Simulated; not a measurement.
# How far is PAW off for TaRh3?

```
Ta Rh
1.0
     3.93720    0.00000    0.00000
     0.00000    3.93720    0.00000
     0.00000    0.00000    3.86000
Ta Rh
1 3
Cartesian
  0.0000 0.0000 0.0000
  0.0000 1.9686 1.9300
  1.9686 0.0000 1.9300
  1.9686 1.9686 0.0000
```

Atom numbers follow the list: Ta1, Rh2, Rh3, Rh4.

The cell comes from COD entry 1537859, which wasn't checked; take it as a given geometry. The listed cell was then made from it by scaling, straining or moving an atom.

No spin–orbit coupling, which matters for the heavy atoms here.

All numbers are computed: DFT, PBEsol, PAW with the program's default frozen-core files, scalar-relativistic; DFT, PBEsol, all-electron PAW with datasets made for the crystal, scalar-relativistic; DFT, PBEsol, all-electron LAPW, scalar-relativistic.

For PAW: a Γ-centred 9×9×9 k mesh, Fermi–Dirac smearing of 0.08 eV, cutoff 420 eV, no spin polarisation; the PAW files were made with PBE, and the program remakes their frozen cores for this functional. The crystal-made all-electron datasets (AE datasets) take a cutoff of 260 eV at this cell. LAPW targets a basis error of 1 meV/atom. The runs share mesh, smearing and spin set-up. Plane-wave (PAW) pressures include the program's estimate of the Pulay term.

Stress and pressure are positive in compression.

The change that made this cell: equal xx and yy strain of +2 %.

No spin–orbit coupling: at heavy atoms the gradients can be off by tens of per cent for that reason.

In a metal, gradients converge slowly with the k mesh: the values move by tens of per cent from one mesh to another, at times in sign, so only the comparison on one mesh counts.

| quantity | PAW | AE datasets | LAPW |
| --- | --- | --- | --- |
| pressure (GPa) | -12.97 | -12.83 | -12.83 |
| stress xx (GPa) | -14.41 | -14.28 | -14.28 |
| stress zz (GPa) | -10.07 | -9.94 | -9.94 |
| largest principal field gradient Vzz at Rh2 (10²¹ V/m²) | -2.61 | -2.57 | – |
| largest principal field gradient Vzz at Rh4 (10²¹ V/m²) | -2.67 | -2.63 | – |

PAW's pressure differs from the LAPW value by -0.14 GPa. Datasets made for the crystal and LAPW share parts of one code, so their agreement isn't an independent check.

Time and hardware: 3 timed runs behind this (inputs of 4 atoms) needed 9.7 s to 2.7 min of wall time each, on one thread of Arm Neoverse V2. Launch command: `dft run input.yaml --threads 1 --pin off --max-ram 4096MiB --backend cpu --events-out ev --progress --plain --runs-dir out`. The hosts were shared, so the times are rough. The program was a development build.
